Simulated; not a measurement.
# WC-type RaS

The computed numbers are results of PBEsol, scalar-relativistic (no spin polarisation) in a plane-wave PAW code at 600 eV, Γ-centred 6×6×6 mesh, 0.05 eV Gaussian smearing; PAW files: the program's generated set soft_2.

```
CELL_PARAMETERS angstrom
4.41359 0.00000 0.00000
-2.20679 3.82228 0.00000
0.00000 0.00000 4.02665
ATOMIC_POSITIONS crystal
Ra 0.00000 0.00000 0.00000
S 0.66667 0.33333 0.50000
```

This is a trial structure: the heavier alkaline earths' oxides and chalcogenides take the rock-salt structure.

The run above is the reference. The same cell was run again with other input settings; several of them aren't fit for production, so the rows show the settings' effect and aren't properties of the material.

```tsv
keys changed	outcome	ΔE (meV/atom)	P (GPa)	gap on the mesh (eV)	cell moment (μB)	largest force component (eV/Å)	SCF iterations	rough core-seconds	new warnings
none (reference)	converged	0.0	0.0	1.89	–	0.000	–	–	–
scf.occupations.method: "gaussian" → "cold"; scf.occupations.width: 0.05 → 0.2; scf.initial_density.chi_scale: 0.0; hamiltonian.xc: "pbesol" → "r2scan"	converged	–	2.0	2.44	–	0.000	7	15	–
scf.occupations.method: "gaussian" → "methfessel_paxton"	converged	0.0	0.0	1.89	–	0.000	7	5	–
scf.algorithm: "density_mixing"	converged	0.0	0.0	1.89	–	0.000	7	5	–
```

ΔE is the energy with the smearing extrapolated to zero. It is left out where the change alters the Hamiltonian or the spin treatment. The varied runs start from atomic densities (corrected by the program's trained start where that serves), with the default search for lower states unless a row changes it.

Problem. What happens with these changes: basis.ecutwfc: 600 → "450 eV"?

Solution. outcome converged, ΔE (meV/atom) 0.3, P (GPa) 0.0, gap on the mesh (eV) 1.89, largest force component (eV/Å) 0.000, SCF iterations 7, rough core-seconds 5, new warnings cutoff below recommended.

Problem. What happens with these changes: crystal.symmetry: {"detect": false}; hamiltonian.xc: "pbesol" → "lda"; basis.xc_grid: 2?

Solution. outcome converged, P (GPa) -1.2, gap on the mesh (eV) 1.77, largest force component (eV/Å) 0.000, SCF iterations 7, rough core-seconds 25.

Changing scf.algorithm only steers the path to self-consistency, so the energy stays within 0.5 meV/atom.

Of the reference: Kohn–Sham gaps of semilocal functionals lie under measured ones, often by a third or more. No spin–orbit coupling, a notable omission for heavy elements.

Hardware used for the timed runs behind this: 4 threads of Arm Neoverse V2. The hosts were shared, and the program was a development build.
